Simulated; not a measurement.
The cell whose phonons are given is a generated cell of WC: the first start was made by placing the elements on the sites of a structure type, and the end was not matched to a known phase here, so it may be hypothetical. Known forms of WC include space group No. 187.

Phonons of a relaxed structure of WC by density-functional perturbation theory (low response-accuracy setting, no LO–TO term) at Γ and zone-boundary points with q components 0 or ½ of the primitive reciprocal vectors. These are r2SCAN (plane waves to 500 eV, PAW, scalar-relativistic) values and carry that method's errors. Γ-centred k-mesh 18×18×18, Fermi–Dirac smearing 0.05 eV. The values are rounded to 5 cm⁻¹; in metals and narrow-gap cells they move by 10 % and more with mesh and smearing.

```
CELL_PARAMETERS angstrom
      2.71525     0.00000     0.00000
      0.00000     2.71525     0.00000
      0.00000     0.00000     2.71525
ATOMIC_POSITIONS crystal
  W  0.50000 0.50000 0.50000
  C  0.00000 0.00000 0.00000
```

Space group Pm-3m (No. 221), CsCl type.

```csv
q,wavenumbers (cm⁻¹; i marks imaginary)
Γ,"0 (×3), 150 (×3)"
"X (½, 0, 0)","45i (×2), 255, 450 (×2), 610"
"M (½, ½, 0)","120i, 90, 135 (×2), 415 (×2)"
"R (½, ½, ½)","120 (×3), 600 (×3)"
```

What do these wavenumbers say about the structure?

It is dynamically unstable: imaginary modes at X (½, 0, 0) (45i cm⁻¹), M (½, ½, 0) (120i cm⁻¹).

The atoms are displaced along the most unstable mode at M (½, ½, 0) (largest move 0.15 Å) and cell and atoms are relaxed. What results?

The pattern moves W by 0.00, C by 1.00 (largest amplitude of each element, relative to the largest of all) and lowers the symmetry to P4/nmm (No. 129) in a cell of 4 atoms. On relaxation it ends in P4/nmm (No. 129), which differs from the parent in cell or symmetry but not in energy within the accuracy of the k-meshes; volume +1.0 %.

Space group P4/nmm, origin choice 1 (No. 129); a = 3.8393 Å, b = 3.8393 Å, c = 2.7424 Å, α = 90.00°, β = 90.00°, γ = 90.00°

```
atom  site  symmetry       x       y       z
----  ----  --------  ------  ------  ------
W       2b      -4m2  0.5000  0.5000  0.5000
C       2c       4mm  0.0000  0.5000  0.0605
```

No spin polarisation in the result.
